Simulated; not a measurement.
CaF$_{2}$ in space group Pmc2_1 (No. 26; Ca on 2a, F on 2b, F on 2a) under volume change, PBEsol (plane waves, PAW), shape and atoms relaxed at each volume.

```tsv
V (Å³/atom)	E − E(relaxed) (meV/atom)	P (GPa)	gap on the k-mesh (eV)
12.694	29.1	7.99	6.45
13.112	___	___	___
13.530	2.9	2.30	6.39
13.949	0.0	0.00	6.33
14.367	___	___	___
14.786	10.0	-3.66	6.19
15.204	21.5	-5.11	6.11
```

Task: What belongs in the gaps?

Result: 
- 14.367, E − E(relaxed) (meV/atom): 2.6
- 14.367, P (GPa): -1.98
- 14.367, gap on the k-mesh (eV): 6.27
- 13.112, E − E(relaxed) (meV/atom): 12.3
- 13.112, P (GPa): 4.95
- 13.112, gap on the k-mesh (eV): 6.42

Task: What does a third-order Birch–Murnaghan fit give for V₀, B₀ and B′?

Result: V₀ = 13.95 Å³/atom, B₀ = 70.4 GPa, B′ = 3.9.

Task: How does the gap respond to pressure near equilibrium?

Result: dE_g/d ln V ≈ -2.0 eV, so dE_g/dP = −(dE_g/d ln V)/B₀ ≈ 28 meV/GPa (for the gap sampled on this mesh).

The first step of the workflow began from a Materials Project structure, measured or hypothetical; the Crystallography Open Database copy checked does not list it. It is not the phase usual at ambient conditions (space group No. 225). Symmetry was held in the PBEsol relaxation; its stability against distortions is not shown here.

Potentials: the earlier of the program's two PAW sets. The files were generated under PBE; for other functionals the program regenerates the frozen cores, and for LDA and PBEsol the local potential too.
